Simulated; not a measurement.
Input:

SiO2:
```xyz
12
Lattice="5.0647 0.0000 0.0000 0.0000 5.0647 0.0000 0.0000 0.0000 7.0799" Properties=species:S:1:pos:R:3 pbc="T T T"
Si     1.4752     1.4752     0.0000
Si     1.0572     4.0075     1.7700
Si     3.5895     3.5895     3.5399
Si     4.0075     1.0572     5.3099
O      1.2273     0.4407     1.2073
O      2.0916     3.7597     2.9773
O      3.8374     4.6239     4.7472
O      2.9731     1.3050     6.5172
O      3.7597     2.0916     4.1026
O      4.6239     3.8374     2.3326
O      1.3050     2.9731     0.5627
O      0.4407     1.2273     5.8726
```

This is the HSE06-relaxed structure.

Problem. All from HSE06 in a plane-wave PAW code, unless another level is named. Predict the band gap.

Solution. 7.40 eV (direct).

Problem. Predict the valence-band maximum.

Solution. at Γ.

Space group P4_12_12. Symmetry was held in the HSE06 relaxation. The hybrid was solved on a coarse mesh, the path and, where they were found, the r²SCAN edge points; its band edges are the extreme levels among these.

Potentials: the later of the program's two PAW sets.
